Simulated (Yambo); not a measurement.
Absorption of SrO2 (space group I4/mmm, No. 139) under isotropic strain of -3 % on all lattice vectors with and without the electron-hole interaction (Yambo, PBEsol bands; 10×10×10 mesh, 2 valence and 2 conduction bands, static screening with 25 bands and a 4 Ry block, scissor 2.27 eV, Tamm-Dancoff; field along x). Axes are Cartesian, with cell vectors (Å) (-1.70, 1.70, 3.21), (1.70, -1.70, 3.21), (1.70, 1.70, -3.21).

```json
[
 {"E (eV)": "2.70", "Im ε, BSE": "0.01", "Im ε, independent quasiparticles": "0.00"},
 {"E (eV)": "2.80", "Im ε, BSE": "0.01", "Im ε, independent quasiparticles": "0.00"},
 {"E (eV)": "2.90", "Im ε, BSE": "0.01", "Im ε, independent quasiparticles": "0.00"},
 {"E (eV)": "3.00", "Im ε, BSE": "0.01", "Im ε, independent quasiparticles": "0.00"},
 {"E (eV)": "3.10", "Im ε, BSE": "0.02", "Im ε, independent quasiparticles": "0.01"},
 {"E (eV)": "3.20", "Im ε, BSE": "0.02", "Im ε, independent quasiparticles": "0.01"},
 {"E (eV)": "3.30", "Im ε, BSE": "0.03", "Im ε, independent quasiparticles": "0.01"},
 {"E (eV)": "3.40", "Im ε, BSE": "0.04", "Im ε, independent quasiparticles": "0.01"},
 {"E (eV)": "3.50", "Im ε, BSE": "0.07", "Im ε, independent quasiparticles": "0.01"},
 {"E (eV)": "3.60", "Im ε, BSE": "0.13", "Im ε, independent quasiparticles": "0.01"},
 {"E (eV)": "3.70", "Im ε, BSE": "0.14", "Im ε, independent quasiparticles": "0.01"},
 {"E (eV)": "3.80", "Im ε, BSE": "0.09", "Im ε, independent quasiparticles": "0.01"},
 {"E (eV)": "3.90", "Im ε, BSE": "0.05", "Im ε, independent quasiparticles": "0.01"},
 {"E (eV)": "4.00", "Im ε, BSE": "0.04", "Im ε, independent quasiparticles": "0.01"},
 {"E (eV)": "4.10", "Im ε, BSE": "0.03", "Im ε, independent quasiparticles": "0.01"},
 {"E (eV)": "4.20", "Im ε, BSE": "0.03", "Im ε, independent quasiparticles": "0.01"},
 {"E (eV)": "4.30", "Im ε, BSE": "0.02", "Im ε, independent quasiparticles": "0.01"},
 {"E (eV)": "4.40", "Im ε, BSE": "0.02", "Im ε, independent quasiparticles": "0.01"},
 {"E (eV)": "4.50", "Im ε, BSE": "0.03", "Im ε, independent quasiparticles": "0.01"},
 {"E (eV)": "4.60", "Im ε, BSE": "0.03", "Im ε, independent quasiparticles": "0.01"},
 {"E (eV)": "4.70", "Im ε, BSE": "0.03", "Im ε, independent quasiparticles": "0.01"},
 {"E (eV)": "4.80", "Im ε, BSE": "0.04", "Im ε, independent quasiparticles": "0.01"},
 {"E (eV)": "4.90", "Im ε, BSE": "0.05", "Im ε, independent quasiparticles": "0.02"},
 {"E (eV)": "5.00", "Im ε, BSE": "0.06", "Im ε, independent quasiparticles": "0.02"},
 {"E (eV)": "5.10", "Im ε, BSE": "0.09", "Im ε, independent quasiparticles": "0.02"},
 {"E (eV)": "5.20", "Im ε, BSE": "0.15", "Im ε, independent quasiparticles": "0.02"},
 {"E (eV)": "5.30", "Im ε, BSE": "0.20", "Im ε, independent quasiparticles": "0.03"},
 {"E (eV)": "5.40", "Im ε, BSE": "0.21", "Im ε, independent quasiparticles": "0.03"},
 {"E (eV)": "5.50", "Im ε, BSE": "0.19", "Im ε, independent quasiparticles": "0.04"},
 {"E (eV)": "5.60", "Im ε, BSE": "0.16", "Im ε, independent quasiparticles": "0.05"},
 {"E (eV)": "5.70", "Im ε, BSE": "0.14", "Im ε, independent quasiparticles": "0.07"},
 {"E (eV)": "5.80", "Im ε, BSE": "0.14", "Im ε, independent quasiparticles": "0.11"},
 {"E (eV)": "5.90", "Im ε, BSE": "0.15", "Im ε, independent quasiparticles": "0.17"},
 {"E (eV)": "6.00", "Im ε, BSE": "0.16", "Im ε, independent quasiparticles": "0.24"},
 {"E (eV)": "6.10", "Im ε, BSE": "0.16", "Im ε, independent quasiparticles": "0.30"},
 {"E (eV)": "6.20", "Im ε, BSE": "0.17", "Im ε, independent quasiparticles": "0.29"},
 {"E (eV)": "6.30", "Im ε, BSE": "0.18", "Im ε, independent quasiparticles": "0.28"},
 {"E (eV)": "6.40", "Im ε, BSE": "0.19", "Im ε, independent quasiparticles": "0.27"},
 {"E (eV)": "6.50", "Im ε, BSE": "0.20", "Im ε, independent quasiparticles": "0.23"},
 {"E (eV)": "6.60", "Im ε, BSE": "0.21", "Im ε, independent quasiparticles": "0.19"},
 {"E (eV)": "6.70", "Im ε, BSE": "0.21", "Im ε, independent quasiparticles": "0.17"},
 {"E (eV)": "6.80", "Im ε, BSE": "0.22", "Im ε, independent quasiparticles": "0.15"},
 {"E (eV)": "6.90", "Im ε, BSE": "0.22", "Im ε, independent quasiparticles": "0.13"},
 {"E (eV)": "7.00", "Im ε, BSE": "0.21", "Im ε, independent quasiparticles": "0.12"},
 {"E (eV)": "7.10", "Im ε, BSE": "0.23", "Im ε, independent quasiparticles": "0.11"},
 {"E (eV)": "7.20", "Im ε, BSE": "0.23", "Im ε, independent quasiparticles": "0.10"},
 {"E (eV)": "7.30", "Im ε, BSE": "0.25", "Im ε, independent quasiparticles": "0.10"},
 {"E (eV)": "7.40", "Im ε, BSE": "0.30", "Im ε, independent quasiparticles": "0.10"},
 {"E (eV)": "7.50", "Im ε, BSE": "0.33", "Im ε, independent quasiparticles": "0.09"},
 {"E (eV)": "7.60", "Im ε, BSE": "0.39", "Im ε, independent quasiparticles": "0.10"},
 {"E (eV)": "7.70", "Im ε, BSE": "0.48", "Im ε, independent quasiparticles": "0.10"},
 {"E (eV)": "7.80", "Im ε, BSE": "0.66", "Im ε, independent quasiparticles": "0.11"},
 {"E (eV)": "7.90", "Im ε, BSE": "0.94", "Im ε, independent quasiparticles": "0.12"},
 {"E (eV)": "8.00", "Im ε, BSE": "1.26", "Im ε, independent quasiparticles": "0.13"},
 {"E (eV)": "8.10", "Im ε, BSE": "2.03", "Im ε, independent quasiparticles": "0.14"},
 {"E (eV)": "8.20", "Im ε, BSE": "3.25", "Im ε, independent quasiparticles": "0.16"},
 {"E (eV)": "8.30", "Im ε, BSE": "3.05", "Im ε, independent quasiparticles": "0.19"},
 {"E (eV)": "8.40", "Im ε, BSE": "2.04", "Im ε, independent quasiparticles": "0.21"},
 {"E (eV)": "8.50", "Im ε, BSE": "1.58", "Im ε, independent quasiparticles": "0.25"},
 {"E (eV)": "8.60", "Im ε, BSE": "1.57", "Im ε, independent quasiparticles": "0.32"},
 {"E (eV)": "8.70", "Im ε, BSE": "1.24", "Im ε, independent quasiparticles": "0.46"},
 {"E (eV)": "8.80", "Im ε, BSE": "0.98", "Im ε, independent quasiparticles": "0.70"},
 {"E (eV)": "8.90", "Im ε, BSE": "0.82", "Im ε, independent quasiparticles": "0.97"}
]
```

The scissor comes from a G0W0 run whose convergence isn't established. Broadening 0.15 eV. The band window holds all transitions up to 8.9 eV. Fine structure above the onset can come from the mesh.

Geometry strained from the cell relaxed with PBEsol, atoms relaxed again; primitive cell a = b = c = 4.011 Å, α = β = 129.75°, γ = 73.81°.
